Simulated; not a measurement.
Rigid (100) slab of LiPb, space group Pm-3m (No. 221):

```yaml
crystal:
  lattice:
    - [3.57614, 0.00000, 0.00000]
    - [0.00000, 3.57614, 0.00000]
    - [0.00000, 0.00000, 25.94035]
  atoms:
    - { symbol: Li, position: [0.50000, 0.50000, 0.32767] }
    - { symbol: Pb, position: [0.00000, 0.00000, 0.39660] }
    - { symbol: Li, position: [0.50000, 0.50000, 0.46553] }
    - { symbol: Pb, position: [0.00000, 0.00000, 0.53651] }
    - { symbol: Li, position: [0.50000, 0.50000, 0.59992] }
    - { symbol: Pb, position: [0.00000, 0.00000, 0.66750] }
```

Method: DFT PBE, scalar-relativistic, plane waves, PAW. Cutoff 420 eV; k points 8×8×1 on the computed 7-atom cell (Γ-centred); Gaussian smearing, width 0.10 eV; no spin polarisation. A dipole correction removes the field between periodic images along c.

An adatom of C is held over the places (i/4, j/4) of the 1×1 surface cell, counted from the highest atom (Pb), and only its height relaxes; one adatom per 12.8 Å².

Heights over the highest slab atom in Å:

```
i j=0   j=1   j=2   j=3
0  2.20  1.96  1.16  1.96
1  1.96  1.71  0.57  1.71
2  1.16  0.57  0.23  0.57
3  1.96  1.71  0.57  1.71
```

Q: Among these places, where is the adatom most and least stable, and how far apart in energy?

A: Lowest at (i, j) = (2, 2); highest at (0, 0), 2.36 eV above. All energies in eV:

| i | j=0 | j=1 | j=2 | j=3 |
| --- | --- | --- | --- | --- |
| 0 | 2.36 | 2.15 | 0.89 | 2.15 |
| 1 | 2.15 | 1.84 | 0.56 | 1.84 |
| 2 | 0.89 | 0.56 | 0.00 | 0.56 |
| 3 | 2.15 | 1.84 | 0.56 | 1.84 |

Spin–orbit coupling is left out, which can shift energies with elements as heavy as these.

Wall times, where recorded: PBE cell relaxation (2 atoms), 3.5 s on 2 threads of Intel Xeon 6975P-C (Granite Rapids); PBE relaxation (7 runs, 6 to 7 atoms), 40 s to 2.5 min each on one thread (processor not recorded). Each time covers all that its run computed. Some hosts were shared, so the times are rough. The program was a development build.
